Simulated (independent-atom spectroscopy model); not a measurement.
## X-ray reflectivity of GaP / Al₂O₃

Model calculation of the specular X-ray reflectivity by Parratt recursion with Névot-Croce roughness and Henke factors; no beam divergence or background; θ is the grazing angle of incidence, not 2θ. Photon energy 8047.8 eV; layers from the top.

| layer | density (g/cm³) | thickness (nm) | roughness of its top (nm) |
| --- | --- | --- | --- |
| GaP | 3.73 | 7.42 | 0.35 |
| Al₂O₃ | 3.95 | substrate | 0.11 |

| θ (°) | log₁₀ R |
| --- | --- |
| 0.1 | -0.01 |
| 0.15 | -0.01 |
| 0.2 | -0.02 |
| 0.25 | -0.04 |
| 0.3 | -0.74 |
| 0.35 | -1.58 |
| 0.4 | -1.95 |
| 0.45 | -2.10 |
| 0.5 | -2.20 |
| 0.55 | -2.30 |
| 0.6 | -2.42 |
| 0.65 | -2.57 |
| 0.7 | -2.74 |
| 0.75 | -2.94 |
| 0.8 | -3.16 |
| 0.85 | -3.38 |
| 0.9 | -3.56 |
| 0.95 | -3.66 |
| 1 | -3.69 |
| 1.05 | -3.69 |
| 1.1 | -3.70 |
| 1.15 | -3.73 |
| 1.2 | -3.79 |
| 1.25 | -3.89 |
| 1.3 | -4.02 |
| 1.35 | -4.18 |
| 1.4 | -4.36 |
| 1.45 | -4.54 |
| 1.5 | -4.67 |
| 1.55 | -4.70 |
| 1.6 | -4.67 |
| 1.65 | -4.63 |
| 1.7 | -4.61 |
| 1.75 | -4.62 |
| 1.8 | -4.67 |
| 1.85 | -4.76 |
| 1.9 | -4.89 |
| 1.95 | -5.06 |
| 2 | -5.26 |
| 2.05 | -5.45 |
| 2.1 | -5.56 |
| 2.15 | -5.54 |
| 2.2 | -5.46 |
| 2.25 | -5.38 |
| 2.3 | -5.34 |
| 2.35 | -5.35 |
| 2.4 | -5.39 |
| 2.45 | -5.49 |
| 2.5 | -5.63 |
| 2.55 | -5.83 |
| 2.6 | -6.08 |
| 2.65 | -6.33 |
| 2.7 | -6.43 |
| 2.75 | -6.33 |
| 2.8 | -6.17 |
| 2.85 | -6.06 |
| 2.9 | -6.00 |
| 2.95 | -6.00 |
| 3 | -6.05 |
| 3.05 | -6.15 |

The reflectivity stays below one half from 0.3° on. Away from its ends the grid shows 3 minima deeper than 0.02 in log₁₀ R, and log₁₀ R is -6.2 at 3.05°.
